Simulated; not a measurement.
C in space group P4_32_12 (No. 96; C on 4a, C on 8b) under volume change, r²SCAN (plane waves, PAW), shape and atoms relaxed at each volume.

```csv
V (Å³/atom),E − E(relaxed) (meV/atom),P (GPa),gap on the k-mesh (eV)
5.104,67.5,46.17,5.51
5.273,28.5,28.51,5.47
5.441,6.8,13.23,5.43
5.609,0.0,0.00,5.38
5.777,6.2,-11.44,5.25
5.946,23.5,-21.33,5.12
6.114,50.5,-29.86,5.00
```

What does a third-order Birch–Murnaghan fit give for V₀, B₀ and B′?

V₀ = 5.61 Å³/atom, B₀ = 409 GPa, B′ = 3.8.

How does the gap respond to pressure near equilibrium?

It rises with pressure, but no single slope fits both sides. Compression to 13.23 GPa lifts it only from 5.38 to 5.43 eV, while expansion to -11.44 GPa lowers it to 5.25 eV (for the gap sampled on this mesh). The slope changes near the relaxed volume, so a central difference there would average two different slopes.

The start of the workflow was typed in or built on a structure type; neither database checked (COD, Materials Project) lists it. It is not the phase usual at ambient conditions (space group No. 194, 227). The r²SCAN relaxation kept the symmetry of its start; its stability against distortions is not shown here.

Potentials: the later of the program's two PAW sets.
